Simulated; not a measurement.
B2Ru:
```cif
data_B2Ru
_chemical_formula_sum 'Ru1 B2'
_space_group_name_H-M_alt 'P 1'
_space_group_IT_number 1
_cell_length_a 3.00598
_cell_length_b 3.00598
_cell_length_c 3.23124
_cell_angle_alpha 90.000
_cell_angle_beta 90.000
_cell_angle_gamma 120.000
loop_
_space_group_symop_operation_xyz
  'x, y, z'
loop_
_atom_site_label
_atom_site_type_symbol
_atom_site_fract_x
_atom_site_fract_y
_atom_site_fract_z
_atom_site_occupancy
Ru1 Ru 0.00000 0.00000 0.00000 1
B1 B 0.33333 0.66667 0.50000 1
B2 B 0.66667 0.33333 0.50000 1
```

Relaxed with PBEsol.

### Question
Decompose the optical modes at the zone centre into irreducible representations, and say which are infrared and Raman allowed.

### Answer
Point group 6/mmm: Γ_opt = A2u + B1g + E1u + E2g. Infrared: A2u, E1u. Raman: E2g.

### Question
Assign frequencies (DFPT, the unnamed program at the PBEsol level (PAW)).

### Answer
E1u 136, A2u 267, B1g 455, E2g 772 cm⁻¹.

Subscripts of B labels follow the axes of the standard setting.

Space group P6/mmm. A made-up cell: these elements were put on the sites of a structure type; neither database checked (COD, Materials Project) lists it. COD files the formula under space group No. 59. Its standing as an ambient phase is unchecked. The cell was relaxed with PBEsol under the symmetry of its start; whether a distortion lowers the energy is not shown. No spin polarisation was allowed. As this level gives no gap, phonon frequencies hold no LO–TO term and depend on the k-mesh and smearing (Fermi–Dirac, 0.1 eV here).

Potentials: the earlier of the program's two PAW sets. The files were generated under PBE; for other functionals the program regenerates the frozen cores, and for LDA and PBEsol the local potential too.
